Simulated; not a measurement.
TaW3:
```
CELL_PARAMETERS angstrom
      4.04225     0.00000     0.00000
      0.00000     4.04225     0.00000
      0.00000     0.00000     4.04225
ATOMIC_POSITIONS crystal
  W  0.00000 0.50000 0.50000
  W  0.50000 0.50000 0.00000
  W  0.50000 0.00000 0.50000
  Ta 0.00000 0.00000 0.00000
```

Relaxed with PBEsol. Special points in fractions of this cell's reciprocal vectors: Γ (0.000, 0.000, 0.000); X (0.000, 0.500, 0.000); M (0.500, 0.500, 0.000); R (0.500, 0.500, 0.500).

Question: List the band energies nearest the Fermi level at these points for plane-wave PAW PBEsol with spin–orbit coupling.

Answer: In eV from the Fermi level; about four levels below and three above (degenerate sets whole), none deeper than 8.9 eV; points with the same levels are listed once.

```tsv
k	below	above
Γ	-0.53 -0.53 -0.53 -0.53 -0.05 -0.05	2.87 2.87 2.87 2.87
X	-1.66 -1.66 -0.25 -0.25	0.10 0.10 1.23 1.23
M	-1.71 -1.71 -1.37 -1.37	0.83 0.83 0.84 0.84
R	-0.15 -0.15 -0.15 -0.15	0.49 0.49 0.74 0.74 0.74 0.74
```

Space group Pm-3m (Cu3Au type). A made-up cell: these elements were put on the sites of a structure type; neither database checked (COD, Materials Project) lists it. Its standing as an ambient phase is unchecked. The cell was relaxed with PBEsol under the symmetry of its start. At this level the phase is mechanically unstable. The run is not spin-polarised.

Potentials: the earlier of the program's two PAW sets. The files were generated under PBE; for other functionals the program regenerates the frozen cores, and for LDA and PBEsol the local potential too.
